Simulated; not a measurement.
# From formation energies to a reaction energy: BaAs7

The calculation used an electronic-structure code, DFT PBE, scalar-relativistic, plane waves, PAW. All cells share a 420 eV cutoff and Γ-centred k meshes spaced at most about 0.3 Å⁻¹ (about 0.25 or finer for metals, 2π included). No spin polarisation.

Energies over the elements count from the elements' standard structures at the same level, with no fitted energy shifts.

These are static total energies at zero pressure. In BaAs7 Fm-3m an odd number of electrons in the primitive cell allows no gap without spin; a larger cell or a magnetic state could open one. The reference form of As is held partly by dispersion forces, which this level lacks.

A trial structure of BaAs7 (reached from: CuPt7 type (Fm-3m); relaxed: space group Fm-3m (No. 225), a = 8.901 Å) has a formation energy of 0.239 eV/atom. At its composition the lowest mixture among the elements and 6 reference phases computed alike (others may be missing) consists of these:

```json
{"phase": "As (solid)", "source": "element", "ΔE_f (eV/atom)": "-0.001"}
{"phase": "Ba3As14 (P2_1/c)", "source": "Materials Project", "ΔE_f (eV/atom)": "-0.472"}
```

The lowest database cell of As (-0.001) lies slightly below the reference, hence the non-zero entry.

Task: Write the balanced decomposition and find its energy per atom, per formula unit and per mole of formula units.

Result: Balancing Ba and As gives 3 BaAs7 → 7 As + Ba3As14. The left side holds 24 atoms, and the products take 7/24 (As) and 17/24 (Ba3As14) of them. The mixture therefore lies at 7/24 × (-0.001) + 17/24 × (-0.472) = -0.335 eV/atom. The reaction energy is -0.335 − (0.239) = -0.574 eV/atom. Times 8 atoms that is -4.592 eV per BaAs7, and times 96.485 it is -443 kJ per mole of BaAs7. Decomposition is downhill, so the trial structure is unstable against this mixture.
